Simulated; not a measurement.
A relaxation computed with an electronic-structure code, from input to last step.

```yaml
crystal:
  lattice:
    - [2.5310264823, 1.4612888208, 4.1071439756]
    - [-2.5310264823, 1.4612888208, 4.1071439756]
    - [0.0, -2.9225776418, 4.1071439756]
  atoms:
    - { symbol: Li, position: [0.25, 0.25, 0.25] }
    - { symbol: Li, position: [0.75, 0.75, 0.75] }
    - { symbol: P, position: [0.0, 0.0, 0.0] }
    - { symbol: P, position: [0.5, 0.5, 0.5] }
    - { symbol: O, position: [0.7943, 0.7057, 0.25] }
    - { symbol: O, position: [0.25, 0.7943, 0.7057] }
    - { symbol: O, position: [0.7057, 0.25, 0.7943] }
    - { symbol: O, position: [0.2057, 0.2943, 0.75] }
    - { symbol: O, position: [0.75, 0.2057, 0.2943] }
    - { symbol: O, position: [0.2943, 0.75, 0.2057] }
basis:
  ecutwfc: 420
kpoints:
  mp_grid: { grid: [6, 6, 6] }
hamiltonian:
  xc: pbe
scf:
  occupations: { method: gaussian, width: 0.1 }
  lower_state_search: "off"
output:
  forces: true
  stress: true
  eigenvalues: true
relax:
  adjacent_minimum: "off"
  f_tol: 0.04
  max_steps: 70
  cell: { stress_tol: 0.4 }
```

```bash
dft run input.yaml --threads 1 --pin off --max-ram 2560MiB --backend cpu --events-out ev --progress --plain --runs-dir out
```

The calculation used DFT PBE, scalar-relativistic, plane waves, PAW.

Of 9 frames 9 are shown, positions in Å and forces in eV/Å; the SCF threshold varies from step to step. Steps run on the plane waves of an earlier cell, with a Pulay correction in the pressure. The basis is chosen afresh for the last frame, the zero of the energies, and at times for earlier ones too; energy and pressure step there, also at an unchanged geometry. Here that happened at step 7 (3 meV/atom, -1.0 GPa); the frames before carry an error of that size.

```xyz
10
Lattice="2.5310 1.4613 4.1071 -2.5310 1.4613 4.1071 0.0000 -2.9226 4.1071" Properties=species:S:1:pos:R:3:forces:R:3 pbc="T T T" step=1 free_energy_over_end_meV_per_atom=236.95 pressure_GPa=-23.93
Li    0.0000    0.0000    3.0804    0.0000    0.0000    0.0000
Li    0.0000    0.0000    9.2411    0.0000    0.0000    0.0000
P     0.0000    0.0000    0.0000    0.0000    0.0000    0.0000
P     0.0000    0.0000    6.1607    0.0000    0.0000    0.0000
O     0.2242    1.4613    7.1875    0.6914    0.0000    0.0000
O    -1.3776   -0.5364    7.1875   -0.3457    0.5988    0.0000
O     1.1534   -0.9248    7.1875   -0.3457   -0.5988    0.0000
O    -0.2242   -1.4613    5.1339   -0.6914    0.0000    0.0000
O     1.3776    0.5364    5.1339    0.3457   -0.5988    0.0000
O    -1.1534    0.9248    5.1339    0.3457    0.5988    0.0000
10
Lattice="2.4616 1.4212 4.0139 -2.4616 1.4212 4.0139 0.0000 -2.8424 4.0139" Properties=species:S:1:pos:R:3:forces:R:3 pbc="T T T" step=2 free_energy_over_end_meV_per_atom=98.50 pressure_GPa=-17.05
Li    0.0000    0.0000    3.0104    0.0000    0.0000    0.0000
Li    0.0000    0.0000    9.0313    0.0000    0.0000    0.0000
P     0.0000    0.0000    0.0000    0.0000    0.0000    0.0000
P     0.0000    0.0000    6.0209    0.0000    0.0000    0.0000
O     0.3254    1.4212    7.0244    0.6450    0.0000    0.0000
O    -1.3935   -0.4288    7.0244   -0.3225    0.5586    0.0000
O     1.0681   -0.9924    7.0244   -0.3225   -0.5586    0.0000
O    -0.3254   -1.4212    5.0174   -0.6450    0.0000    0.0000
O     1.3935    0.4288    5.0174    0.3225   -0.5586    0.0000
O    -1.0681    0.9924    5.0174    0.3225    0.5586    0.0000
10
Lattice="2.3384 1.3501 3.9206 -2.3384 1.3501 3.9206 0.0000 -2.7002 3.9206" Properties=species:S:1:pos:R:3:forces:R:3 pbc="T T T" step=3 free_energy_over_end_meV_per_atom=-2.77 pressure_GPa=0.85
Li    0.0000    0.0000    2.9405    0.0000    0.0000    0.0000
Li    0.0000    0.0000    8.8214    0.0000    0.0000    0.0000
P     0.0000    0.0000    0.0000    0.0000    0.0000    0.0000
P     0.0000    0.0000    5.8809    0.0000    0.0000    0.0000
O     0.4713    1.3501    6.8611   -0.1004    0.0000    0.0000
O    -1.4048   -0.2669    6.8611    0.0502   -0.0870    0.0000
O     0.9336   -1.0832    6.8611    0.0502    0.0870    0.0000
O    -0.4713   -1.3501    4.9008    0.1004    0.0000    0.0000
O     1.4048    0.2669    4.9008   -0.0502    0.0870    0.0000
O    -0.9336    1.0832    4.9008   -0.0502   -0.0870    0.0000
10
Lattice="2.3536 1.3588 3.9002 -2.3536 1.3588 3.9002 0.0000 -2.7177 3.9002" Properties=species:S:1:pos:R:3:forces:R:3 pbc="T T T" step=4 free_energy_over_end_meV_per_atom=-2.72 pressure_GPa=-0.39
Li    0.0000    0.0000    2.9251    0.0000    0.0000    0.0000
Li    0.0000    0.0000    8.7754    0.0000    0.0000    0.0000
P     0.0000    0.0000    0.0000    0.0000    0.0000    0.0000
P     0.0000    0.0000    5.8503    0.0000    0.0000    0.0000
O     0.4576    1.3588    6.8253    0.0326    0.0000    0.0000
O    -1.4056   -0.2831    6.8253   -0.0163    0.0283    0.0000
O     0.9480   -1.0757    6.8253   -0.0163   -0.0283    0.0000
O    -0.4576   -1.3588    4.8752   -0.0326    0.0000    0.0000
O     1.4056    0.2831    4.8752    0.0163   -0.0283    0.0000
O    -0.9480    1.0757    4.8752    0.0163    0.0283    0.0000
10
Lattice="2.3470 1.3550 3.9169 -2.3470 1.3550 3.9169 0.0000 -2.7101 3.9169" Properties=species:S:1:pos:R:3:forces:R:3 pbc="T T T" step=5 free_energy_over_end_meV_per_atom=-3.08 pressure_GPa=-0.18
Li    0.0000    0.0000    2.9376    0.0000    0.0000    0.0000
Li    0.0000    0.0000    8.8129    0.0000    0.0000    0.0000
P     0.0000    0.0000    0.0000    0.0000    0.0000    0.0000
P     0.0000    0.0000    5.8753    0.0000    0.0000    0.0000
O     0.4601    1.3550    6.8545    0.0113    0.0000    0.0000
O    -1.4035   -0.2791    6.8545   -0.0057    0.0098    0.0000
O     0.9434   -1.0759    6.8545   -0.0057   -0.0098    0.0000
O    -0.4601   -1.3550    4.8961   -0.0113    0.0000    0.0000
O     1.4035    0.2791    4.8961    0.0057   -0.0098    0.0000
O    -0.9434    1.0759    4.8961    0.0057    0.0098    0.0000
10
Lattice="2.3471 1.3551 3.9123 -2.3471 1.3551 3.9123 0.0000 -2.7102 3.9123" Properties=species:S:1:pos:R:3:forces:R:3 pbc="T T T" step=6 free_energy_over_end_meV_per_atom=-3.14 pressure_GPa=-0.03
Li    0.0000    0.0000    2.9342    0.0000    0.0000    0.0000
Li    0.0000    0.0000    8.8026    0.0000    0.0000    0.0000
P     0.0000    0.0000    0.0000    0.0000    0.0000    0.0000
P     0.0000    0.0000    5.8684    0.0000    0.0000    0.0000
O     0.4623    1.3551    6.8465   -0.0105    0.0000    0.0000
O    -1.4047   -0.2772    6.8465    0.0052   -0.0091    0.0000
O     0.9424   -1.0779    6.8465    0.0052    0.0091    0.0000
O    -0.4623   -1.3551    4.8903    0.0105    0.0000    0.0000
O     1.4047    0.2772    4.8903   -0.0052    0.0091    0.0000
O    -0.9424    1.0779    4.8903   -0.0052   -0.0091    0.0000
10
Lattice="2.3471 1.3551 3.9123 -2.3471 1.3551 3.9123 0.0000 -2.7102 3.9123" Properties=species:S:1:pos:R:3:forces:R:3 pbc="T T T" step=7 free_energy_over_end_meV_per_atom=0.12 pressure_GPa=-1.05
Li    0.0000    0.0000    2.9342    0.0000    0.0000    0.0000
Li    0.0000    0.0000    8.8026    0.0000    0.0000    0.0000
P     0.0000    0.0000    0.0000    0.0000    0.0000    0.0000
P     0.0000    0.0000    5.8684    0.0000    0.0000    0.0000
O     0.4623    1.3551    6.8465   -0.0127    0.0000    0.0000
O    -1.4047   -0.2772    6.8465    0.0064   -0.0110    0.0000
O     0.9424   -1.0779    6.8465    0.0064    0.0110    0.0000
O    -0.4623   -1.3551    4.8903    0.0127    0.0000    0.0000
O     1.4047    0.2772    4.8903   -0.0064    0.0110    0.0000
O    -0.9424    1.0779    4.8903   -0.0064   -0.0110    0.0000
10
Lattice="2.3431 1.3528 3.9073 -2.3431 1.3528 3.9073 0.0000 -2.7056 3.9073" Properties=species:S:1:pos:R:3:forces:R:3 pbc="T T T" step=8 free_energy_over_end_meV_per_atom=-0.21 pressure_GPa=0.06
Li    0.0000    0.0000    2.9305    0.0000    0.0000    0.0000
Li    0.0000    0.0000    8.7914    0.0000    0.0000    0.0000
P     0.0000    0.0000    0.0000    0.0000    0.0000    0.0000
P     0.0000    0.0000    5.8609    0.0000    0.0000    0.0000
O     0.4616    1.3528    6.8377   -0.0006    0.0000    0.0000
O    -1.4024   -0.2766    6.8377    0.0003   -0.0005    0.0000
O     0.9408   -1.0762    6.8377    0.0003    0.0005    0.0000
O    -0.4616   -1.3528    4.8841    0.0006    0.0000    0.0000
O     1.4024    0.2766    4.8841   -0.0003    0.0005    0.0000
O    -0.9408    1.0762    4.8841   -0.0003   -0.0005    0.0000
10
Lattice="2.3431 1.3528 3.9073 -2.3431 1.3528 3.9073 0.0000 -2.7056 3.9073" Properties=species:S:1:pos:R:3:forces:R:3 pbc="T T T" step=9 free_energy_over_end_meV_per_atom=0.00 pressure_GPa=0.02
Li    0.0000    0.0000    2.9305    0.0000    0.0000    0.0000
Li    0.0000    0.0000    8.7914    0.0000    0.0000    0.0000
P     0.0000    0.0000    0.0000    0.0000    0.0000    0.0000
P     0.0000    0.0000    5.8609    0.0000    0.0000    0.0000
O     0.4616    1.3528    6.8377   -0.0008    0.0000    0.0000
O    -1.4024   -0.2766    6.8377    0.0004   -0.0007    0.0000
O     0.9408   -1.0762    6.8377    0.0004    0.0007    0.0000
O    -0.4616   -1.3528    4.8841    0.0008    0.0000    0.0000
O     1.4024    0.2766    4.8841   -0.0004    0.0007    0.0000
O    -0.9408    1.0762    4.8841   -0.0004   -0.0007    0.0000
```

The start puts this composition into another compound's structure type, which needn't suit it. At the end the space group is R-3c (tolerance 0.05 Å).

It took 69 s on 1 thread of Intel(R) Xeon(R) Processor @ 2.70GHz, on a shared host, peak memory 0.43 GiB.

The k mesh is coarse.